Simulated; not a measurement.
BeSnN2:
```xyz
4
Lattice="1.5182 0.8765 4.7897 -1.5182 0.8765 4.7897 0.0000 -1.7530 4.7897" Properties=species:S:1:pos:R:3 pbc="T T T"
Be     0.0000     0.0000     0.0000
Sn     0.0000     0.0000     7.1845
N      0.0000     0.0000    10.6923
N      0.0000     0.0000     3.6767
```

Relaxed with r²SCAN+D4. Special points in fractions of this cell's reciprocal vectors: Γ (0.000, 0.000, 0.000); T (0.500, 0.500, 0.500); H2 (0.811, 0.189, 0.500); H0 (0.500, -0.189, 0.189); L (0.500, 0.000, 0.000); S0 (0.344, -0.344, 0.000); S2 (0.656, 0.000, 0.344); F (0.500, 0.000, 0.500).

### Question
List the band energies nearest the valence-band maximum at these points for r²SCAN+D4 (plane waves, PAW).

### Answer
In eV from the valence-band maximum; about four levels below and three above (degenerate sets whole), none deeper than 8.9 eV; points with the same levels are listed once.

```tsv
k	below	above
Γ	-0.81 -0.81 -0.53 -0.53 -0.31	2.86 4.32 8.46 8.46
T	-1.04 -1.04 -0.38 -0.38	4.55 5.41 9.71
H2	-4.93 -4.45 -1.85 -1.83	4.43 6.43 8.03
L	-3.74 -3.10 -2.47 -1.85	3.84 6.12 8.16
S0	-5.73 -4.18 -2.17 -1.67	4.51 7.01 7.58
F	-3.46 -2.98 -0.36 -0.14	2.31 4.51 8.16
```

Space group R-3m. The start of the workflow was typed in or built on a structure type; neither database checked (COD, Materials Project) lists it. Its standing as an ambient phase is unchecked. The cell was relaxed with r²SCAN+D4 under the symmetry of its start; whether a distortion lowers the energy is not shown. Scalar-relativistic: spin–orbit coupling is off unless named, which matters more the heavier the elements.

Potentials: the earlier of the program's two PAW sets. The files were generated under PBE; for other functionals the program regenerates the frozen cores, and for LDA and PBEsol the local potential too.
